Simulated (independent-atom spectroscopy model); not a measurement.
Model calculation of the refractive index n = 1 − δ + i β from Henke atomic scattering factors, independent atoms; the tables cover 30 eV to 30 keV.

The intended calculation: LaYNi₁₀, density 8.295 g/cm³, photon energy 1740 eV.

Problem. This was typed. What does the program do?

```yaml
formula: LaYNi10
density: 0.8295   # g/cm3
photon_energy: 1740   # eV
```

Solution. It runs and returns δ = 4.961e-05, β = 1.313e-05. The density was typed ten times too small, and δ and β scale with it. The sound input gives δ = 4.961e-04 and β = 1.313e-04.
